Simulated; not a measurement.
# YPt3 under strains and displacements

All numbers below come from DFT PBE, scalar-relativistic, plane waves, PAW.

Plane waves to 420 eV, a k mesh through Γ of 10×10×10 on the computed 4-atom cell and Gaussian smearing (0.10 eV); no spin polarisation.

Reference cell:

```yaml
crystal:
  lattice:
    - [4.07610, 0.00000, 0.00000]
    - [0.00000, 4.07610, 0.00000]
    - [0.00000, 0.00000, 4.07610]
  atoms:
    - { symbol: Y, position: [0.00000, 0.00000, 0.00000] }
    - { symbol: Pt, position: [0.00000, 0.50000, 0.50000] }
    - { symbol: Pt, position: [0.50000, 0.00000, 0.50000] }
    - { symbol: Pt, position: [0.50000, 0.50000, 0.00000] }
```

Each variant moves atoms of this cell by the vectors given, if any (Å), and then applies a symmetric strain (tensor components, Cartesian axes). The reference cell isn't relaxed at this level. Energies are per atom at zero smearing, counted from the lowest variant. Pressure is positive in compression.

1. no strain; moves: Y1 (0.000, 0.000, 0.090)
2. no strain; moves: Pt2 (-0.181, 0.116, 0.065)
3. strain (xx yy zz yz xz xy, %) -1.56 -1.56 -1.56 0.00 0.00 0.00
4. strain (xx yy zz yz xz xy, %) 3.10 3.10 3.10 0.00 0.00 0.00
5. strain (xx yy zz yz xz xy, %) -1.09 -1.09 -1.09 0.00 0.00 0.00

Problem. Order the variants by energy, lowest first.

Solution. 1 (0.0 meV/atom), 4 (7.9 meV/atom), 5 (22.2 meV/atom), 3 (44.0 meV/atom), 2 (51.1 meV/atom).

Problem. Order them by pressure, highest first.

Solution. 3 (16.85 GPa), 5 (13.38 GPa), 2 (8.87 GPa), 1 (6.58 GPa), 4 (-8.46 GPa).

Spin–orbit coupling is left out, which can shift energies with elements as heavy as these.

Cost: 5 timed runs behind this (PBE single point; inputs of 4 atoms) needed 11 s to 2.8 min of wall time each (median 17 s), on one thread (processor not recorded). Launch command: `dft run input.yaml --threads 1 --pin off --max-ram 1331MiB --backend cpu --events-out ev --progress --plain --runs-dir out`. The program was a development build.
